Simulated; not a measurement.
A relaxed structure of NiO is spoiled in several ways and relaxed again each time (noise and exchanges are one random draw each; squeezed and stretched starts keep its symmetry, which their runs cannot lower; pressure is positive under compression). These are r2SCAN (plane waves to 500 eV, PAW, scalar-relativistic) values and carry that method's errors.

```cif
data_Ni4O4
_chemical_formula_sum 'O4 Ni4'
_space_group_name_H-M_alt 'Fm-3m'
_space_group_IT_number 225
_space_group_name_Hall '-F 4 2 3'
_cell_length_a 4.18864
_cell_length_b 4.18864
_cell_length_c 4.18864
_cell_angle_alpha 90.000
_cell_angle_beta 90.000
_cell_angle_gamma 90.000
loop_
_atom_site_label
_atom_site_type_symbol
_atom_site_symmetry_multiplicity
_atom_site_Wyckoff_symbol
_atom_site_fract_x
_atom_site_fract_y
_atom_site_fract_z
_atom_site_occupancy
O1 O 4 a 0.00000 0.00000 0.00000 1
Ni1 Ni 4 b 0.50000 0.50000 0.50000 1
```
(The calculation used a cell of 2 atoms; values per cell refer to that cell.)

```csv
change,first pressure (GPa),largest first force (eV/Å),released (eV/atom),moves,outcome,final group,E − E(parent) (eV/atom)
with every coordinate shifted by Gaussian noise of σ = 0.1 Å,10.0,2.15,0.12,5,returns to the parent,Fm-3m,0.000
stretched uniformly to 115 % of its volume,-22.0,0.00,0.11,5,returns to the parent,Fm-3m,0.000
squeezed uniformly to 88 % of its volume,36.5,0.00,0.11,5,returns to the parent,Fm-3m,0.000
```

First-step values come from each run's starting, coarser k-mesh (9×9×9, 10×10×10). The runs use different k-meshes, so differences are rounded accordingly. Spin states reached: ferromagnetic; spin orders were not searched systematically. Real NiO is an antiferromagnetic insulator. The d or f electrons are treated with no Hubbard U.
